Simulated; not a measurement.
**MoW2S6 (R32) at 3 levels of theory**

One geometry, relaxed with PBE; plane waves with PAW potentials, scalar-relativistic. No spin polarisation. Gaps are the least over mesh and band path; pressure is positive in compression.

```xyz
9
Lattice="2.7609 1.5940 7.7683 -2.7609 1.5940 7.7683 0.0000 -3.1880 7.7683" Properties=species:S:1:pos:R:3 pbc="T T T"
Mo    0.0000    0.0000    0.0000
W     0.0000    0.0000    7.7685
W     0.0000    0.0000   15.5364
S    -0.9175    1.5940    9.3358
S    -0.9217   -1.5915    9.3358
S     1.8391   -0.0024    9.3358
S    -0.9217    1.5915   13.9691
S    -0.9175   -1.5940   13.9691
S     1.8391    0.0024   13.9691
```

| level | cutoff (eV) | k mesh | gap (eV) | pressure (GPa) |
| --- | --- | --- | --- | --- |
| PBE | 420 | 6×6×6 | 1.54 | 0.0 |

Task: What comes out on the same cell with r2SCAN, LDA?

Result:
```
 level  cutoff (eV)  k mesh  gap (eV)  pressure (GPa)
r2SCAN          500   6×6×6      1.62            -1.4
   LDA          420   6×6×6      1.53            -5.7
```

Spin-orbit coupling matters for the bands of heavy elements and is left out. The cell holds layers, chains or molecules and no dispersion correction was added, so their binding is poorly described.

It was reached by relaxing an invented guess, and it needn't be the stable form of this composition.

Wall times with 9 atoms in the input, where recorded: PBE cell relaxation, 71 s; LDA single point, 2.2 min; PBE single point, 2.7 min; r2SCAN single point, 3.3 min. They ran on 4 threads of Intel Xeon at 2.5 GHz (Skylake/Cascade Lake). This isn't a like-for-like benchmark. The hosts were shared with other jobs. The program was a development build.
